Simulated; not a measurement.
Here is the system:

ZrS3:
```yaml
crystal:
  lattice:
    - [5.18494, 0.00000, 0.00000]
    - [0.00000, 3.64960, 0.00000]
    - [-1.19662, 0.00000, 9.17001]
  atoms:
    - { symbol: Zr, position: [0.28476, 0.75000, 0.65078] }
    - { symbol: Zr, position: [0.71524, 0.25000, 0.34922] }
    - { symbol: S, position: [0.87430, 0.75000, 0.17768] }
    - { symbol: S, position: [0.12570, 0.25000, 0.82232] }
    - { symbol: S, position: [0.23776, 0.25000, 0.44726] }
    - { symbol: S, position: [0.76224, 0.75000, 0.55274] }
    - { symbol: S, position: [0.52418, 0.25000, 0.82167] }
    - { symbol: S, position: [0.47582, 0.75000, 0.17833] }
```

This is the r²SCAN-relaxed structure. Tensor components refer to the Cartesian frame of this cell.

**Question.** All from DFT-r²SCAN with PAW potentials, unless another level is named. Estimate the band gap.

**Answer.** 1.49 eV (indirect).

**Question.** And the valence-band maximum?

**Answer.** off the standard path, at k = (0.221, 0.000, -0.044).

**Question.** Next, the conduction-band minimum?

**Answer.** at B (k = 0.000, 0.000, 0.500).

Space group P2_1/m. The first step of the workflow began from a Materials Project structure, measured or hypothetical; the Crystallography Open Database copy checked does not list it. Its standing as an ambient phase is unchecked. The cell was relaxed with r²SCAN under the symmetry of its start; its stability against distortions is not shown here. No spin polarisation was allowed. A crystal of weakly bound layers computed without a dispersion correction: the cell and the soft elastic constants depend strongly on that. Spin–orbit coupling is left out wherever it is not named.

Potentials: the later of the program's two PAW sets.
